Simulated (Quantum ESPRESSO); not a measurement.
# Quadrupole interaction in AlBO3 (changed cell)

```
CELL_PARAMETERS angstrom
      2.23021     1.28761     4.72699
     -2.23021     1.28761     4.72699
      0.00000    -2.57523     4.72699
ATOMIC_POSITIONS crystal
  Al 0.50000 0.50000 0.50000
  Al 0.00000 0.00000 0.00000
  B  0.75000 0.75000 0.75000
  B  0.25000 0.25000 0.25000
  O  0.75000 0.44016 0.05984
  O  0.25000 0.55984 0.94016
  O  0.05984 0.75000 0.44016
  O  0.94016 0.25000 0.55984
  O  0.44016 0.05984 0.75000
  O  0.55984 0.94016 0.25000
```
The cell was made here from a computed Materials Project entry: strained by +2 % along the unique axis and by -1 % across it, atoms relaxed (PBE without dispersion, pw.x of a modified build of Quantum ESPRESSO, symmetry kept). The parent is AlBO3 in R-3c; whether this form has been observed was not checked. Stability against distortions was not tested.

Computed: field gradients by a PBE PAW density (pw.x of Quantum ESPRESSO, JTH datasets) with the all-electron reconstruction of Petrilli and co-workers, 22.5 Ha, k-mesh 6×6×6 through Γ.

| site | site symmetry | Vzz (a.u.) | η_Q | ∣C_Q∣ (MHz) |
|---|---|---|---|---|
| Al (atoms 1, 2) | -3 | -0.066 | 0.00 | 2.26 (²⁷Al) |
| B (atoms 3, 4) | 32 | 0.363 | 0.00 | 3.46 (¹¹B) |
| O (atoms 5, 6, 7, 8, 9, 10) | 2 | -0.860 | 0.31 | 5.17 (¹⁷O) |

Quadrupole moments taken as inputs (sizes, barn, from the tables of PySCF and pymatgen): ²⁷Al 0.1466, ¹¹B 0.0406, ¹⁷O 0.0256.

Principal values are ordered |Vxx| ≤ |Vyy| ≤ |Vzz|, η = (Vxx − Vyy)/Vzz, and C_Q = eQVzz/h is given by its size. Cores are frozen. Against all-electron runs on small test molecules, this scheme's |Vzz| missed by −7 % on Al, +19 % on B, −2 to +6 % on O.
